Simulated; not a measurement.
VCu3Se4 in space group P-43m (No. 215; V on 1a, Cu on 3d, Se on 4e) at seven volumes, plane-wave PAW PBEsol, atoms relaxed at each in a fixed cubic cell. One row is withheld.

| V (Å³/atom) | P (GPa) |
|---|---|
| 19.018 | ? |
| 19.645 | 2.92 |
| 20.272 | 1.34 |
| 20.899 | 0.00 |
| 21.526 | -1.14 |
| 22.153 | -2.13 |
| 22.780 | -2.97 |

Problem. Fit the shown pressures and predict the withheld one.

Solution. P = (3/2)B₀(x^(7/2) − x^(5/2))[1 + (3/4)(B′ − 4)(x − 1)] with x = (V₀/V)^(2/3). Least squares on the six rows gives V₀ = 20.900 Å³/atom, B₀ = 41.3 GPa, B′ = 4.23. At V = 19.018, x = 1.0649 and P = 4.76 GPa. The run itself gave 4.72 GPa.

The workflow started from a Materials Project entry (that database holds measured and hypothetical structures alike); the Crystallography Open Database copy checked does not list it. Its standing as an ambient phase is unchecked. The cell was relaxed with PBEsol under the symmetry of its start; whether a distortion lowers the energy is not shown. The run is not spin-polarised.

Potentials: the later of the program's two PAW sets.
